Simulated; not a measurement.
input.yaml:

```yaml
crystal:
  lattice:
    - [-2.1123192787, 2.1123192787, 4.8986816876]
    - [2.1123192787, -2.1123192787, 4.8986816876]
    - [2.1123192787, 2.1123192787, -4.8986816876]
  atoms:
    - { symbol: Ra, position: [0.0, 0.0, 0.0] }
    - { symbol: Cl, position: [0.3412772099, 0.3412772099, 0.0] }
    - { symbol: Cl, position: [0.6587227901, 0.6587227901, 0.0] }
basis:
  ecutwfc: 600
  ecutrho_ratio: 5
kpoints:
  mp_grid: { grid: [8, 8, 8] }
hamiltonian:
  xc: pbesol
scf:
  occupations: { method: gaussian, width: 0.05 }
output:
  forces: true
  stress: true
  eigenvalues: true
relax:
  f_tol: 0.01
  max_steps: 40
  cell: { stress_tol: 0.1, fix: [volume] }
```

The cell came from substitution into a structure type; no database entry of this phase was matched, which doesn't show that none exists.

Output, machine lines left out:

```
Pseudopotentials: kind: paw
Pseudopotential: Ra, paw, valence charge 20, recommended cutoff 540 eV (normal), Ra.paw
Pseudopotential: Cl, paw, valence charge 7, recommended cutoff 420 eV (normal), Cl.paw
Crystal: 3 atoms, lattice volume = 87.430 Å³
Basis set: ecut = 600 eV, 2975 PW (Γ), exchange–correlation on 108×108×108 points (8 copies of the dense FFT grid, shifted against one another)
Bands: 21, of which v1, the nominal top of the filled ones, is band 17 counted from 1 (16 counted from 0)
Symmetry: 16 space group operations
Space group: I4/mmm (ITA 139), of the structure as read, at distance tolerance 4.4e-5 Å
k-points: 59 of 512
Initial density: superposition of atomic densities (chi_scale 0.1, normalization cell, long waves kept (reshape's long-wave potential 0.00 eV rms))
Initial wavefunctions: pseudopotential atomic-orbital guess
Functional: x = pbesol(κ = 0.804, μ = 0.12346), c = pbesol(β = 0.046)
```

SCF trace (energy estimate counted from the last row; the run made several SCF loops, for ionic steps, more bands or searches for a lower state, numbered loop.iteration):
```
iteration   ΔE (eV)  density residual (eV)
      1.1    -3.172                 9.09e0
      1.2    -0.388                 1.21e0
      1.3  -5.6e-04                4.86e-2
      1.4   1.2e-03                3.48e-3
      1.5   3.1e-04                3.56e-4
      1.6   2.3e-04                3.16e-5
      1.7   3.0e-04                4.01e-7
      1.8   3.0e-04                1.69e-8
      2.1  -6.5e-05                1.84e-4
      2.2  -5.0e-06                1.05e-5
      2.3   7.3e-05                8.53e-7
      2.4   7.3e-05                5.33e-8
      3.1  -2.0e-06                1.36e-5
      3.2     0.000                1.90e-6
      3.3     0.000                3.00e-7
      3.4     0.000                1.11e-8
      4.1  -7.9e-05                1.31e-8
      4.2     0.000                3.30e-9
      4.3     0.000               7.34e-10
      4.4     0.000               3.23e-11
```

```
SCF converged after 4 iterations
Free energy (F): -17314.070087 eV
E sigma→0 (E₀):  -17314.070087 eV
Fermi energy:    7.922734 eV
--- Per-component energies (eV) ---
  E_band       = -585.424572
  E_kinetic    = 647.345616
  E_local      = -3423.186964  (includes V_loc(G=0)·N_el)
  E_nonlocal   = 545.946018
  E_hartree    = 1250.570011
  E_xc         = -806.914285
  E_vxc        = -439.820571  (∫ρ·V_xc dr)
  E_paw        = -12543.523817  (= ΣΔE_a)
  E_vpaw       = -416.848697  (= ΣTr[D̂ρ^β])
  E_aug_tail   = 0.000238  (compensation charges beyond the density's cutoff)
  E_ewald      = -2984.681982
  E_core_change = 0.375079  (= ΣΔE_core)
  E_smearing   =  0.000000  (= −TS)
--- Forces (eV/Å), atoms counted from 1 ---
  atom   1  Ra     0.00000000     0.00000000     0.00000000
  atom   2  Cl     0.00000000     0.00000000    -0.00231680
  atom   3  Cl     0.00000000     0.00000000     0.00231680
--- Stress (GPa, compression-positive) ---
       -1.069710       0.000000       0.000000
        0.000000      -1.069710       0.000000
        0.000000       0.000000      -1.080408
  P = ⅓ Tr σ = -1.0733 GPa (-10.733 kbar)
--- Relaxed structure (3 steps of the walk, 3 accepted, 1 SCFs on fresh bases) ---
  F+E_penalty+E_count = -17314.07008661 eV   max|allowed force component| = 2.317e-3 eV/Å   (the final SCF, on the basis selected at the relaxed cell)
  cell:  # Å, volume = 87.4296 Å³
    - [-2.11613, 2.11613, 4.88107]
    - [2.11613, -2.11613, 4.88107]
    - [2.11613, 2.11613, -4.88107]
  atoms:
    - { symbol: Ra, position: [0.00000, 0.00000, 0.00000] }
    - { symbol: Cl, position: [0.34131, 0.34131, 0.00000] }
    - { symbol: Cl, position: [0.65869, 0.65869, 0.00000] }
```

In short (PBEsol): energy lowered by 0.1 meV/atom, pressure -1.1 GPa, gap on the mesh 3.07 eV.

It took about 70 core-seconds on a shared host.

Absolute energies hang on the potentials; compare differences alone.

Semilocal functionals underestimate band gaps, commonly by a third or more. Spin–orbit coupling, which matters for such heavy elements, is left out.
